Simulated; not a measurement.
One crystal and one scan (scan of one atom of the cell) at two levels, PBE-D3(BJ) (plane waves to 420 eV, PAW, scalar-relativistic) and PBEsol-D3(BJ) (plane waves to 420 eV, PAW, scalar-relativistic), each from its own relaxed cell and on its own mesh. The cell shown is that of PBE-D3(BJ).

Starting cell, PbI2 (CdI2 type):

```
CELL_PARAMETERS angstrom
      4.55930     0.00000     0.00000
     -2.27965     3.94847     0.00000
      0.00000     0.00000     6.97268
ATOMIC_POSITIONS crystal
  Pb 0.00000 0.00000 0.00000
  I  0.33333 0.66667 0.27092
  I  0.66667 0.33333 0.72908
```

In this cell atom 3 (I, nearest neighbour Pb at 3.240 Å; its periodic images, 4.6 Å or more away, move with it) is moved by s along Cartesian x, unit vector (1.000, 0.000, 0.000); all other atoms and the cell stay fixed.

E stands for the smeared free energy. PbI2 was relaxed with its symmetry unable to fall. Spin-orbit coupling is left out, though I and Pb are heavy. The PAW data are the program's earlier set. Percentages come from the unrounded values.

Results of PBE-D3(BJ):

| Property | Result |
|---|---|
| Lattice constant a (Å) | 4.559 |
| Lattice constant c (Å) | 6.973 |
| Relaxed volume (Å³/atom) | 41.84 |
| Band gap of the relaxed cell, no spin-orbit coupling (eV) | 2.19 |
| Force constant k = d²E/ds² at s = 0 (finite differences) (eV/Å²) | 1.75 |
| Shape of the curve | a single well with its minimum at or next to zero displacement |

Q: What does PBEsol-D3(BJ) give for the same quantities?

A: 
```tsv
quantity	PBEsol-D3(BJ)	PBE-D3(BJ) − PBEsol-D3(BJ)
Lattice constant a (Å)	4.440	+0.119 (+2.7 %)
Lattice constant c (Å)	6.742	+0.231 (+3.4 %)
Relaxed volume (Å³/atom)	38.36	+3.48 (+9.1 %)
Band gap of the relaxed cell, no spin-orbit coupling (eV)	1.92	+0.27 (+14 %)
Force constant k = d²E/ds² at s = 0 (finite differences) (eV/Å²)	2.08	-0.33 (-16 %)
```

PBE-D3(BJ) gives the higher value for: lattice constant a; lattice constant c; relaxed volume; band gap of the relaxed cell, no spin-orbit coupling. PBE-D3(BJ) gives the lower value for: force constant k = d²E/ds² at s = 0. Both give the same shape of the curve: a single well with its minimum at or next to zero displacement.

(A displaced cell: forces are minus the slopes of the energy, force constants its curvatures, and phonons follow from these.)
